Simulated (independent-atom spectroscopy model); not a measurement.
**X-ray reflectivity of Ir / MgO**

Model calculation of the specular X-ray reflectivity by Parratt recursion with Névot-Croce roughness and Henke factors; no beam divergence or background; θ is the grazing angle of incidence, not 2θ. Photon energy 6930.3 eV; layers from the top.

```csv
layer,density (g/cm³),thickness (nm),roughness of its top (nm)
Ir,21.64,4.46,0.59
MgO,3.58,substrate,0.47
```

| θ (°) | log₁₀ R |
| --- | --- |
| 0.1 | -0.02 |
| 0.15 | -0.03 |
| 0.2 | -0.04 |
| 0.25 | -0.05 |
| 0.3 | -0.06 |
| 0.35 | -0.10 |
| 0.4 | -0.14 |
| 0.45 | -0.18 |
| 0.5 | -0.23 |
| 0.55 | -0.29 |
| 0.6 | -0.36 |
| 0.65 | -0.43 |
| 0.7 | -0.52 |
| 0.75 | -0.63 |
| 0.8 | -0.74 |
| 0.85 | -0.87 |
| 0.9 | -1.02 |
| 0.95 | -1.19 |
| 1 | -1.38 |
| 1.05 | -1.59 |
| 1.1 | -1.83 |
| 1.15 | -2.11 |
| 1.2 | -2.46 |
| 1.25 | -2.90 |
| 1.3 | -3.55 |
| 1.35 | -4.12 |
| 1.4 | -3.58 |
| 1.45 | -3.21 |
| 1.5 | -3.01 |
| 1.55 | -2.90 |
| 1.6 | -2.84 |
| 1.65 | -2.82 |
| 1.7 | -2.83 |
| 1.75 | -2.86 |
| 1.8 | -2.91 |
| 1.85 | -2.99 |
| 1.9 | -3.07 |
| 1.95 | -3.18 |
| 2 | -3.31 |
| 2.05 | -3.46 |

The reflectivity stays below one half from 0.6° on. Away from its ends the grid shows 1 minimum deeper than 0.02 in log₁₀ R, and log₁₀ R is -3.5 at 2.05°.
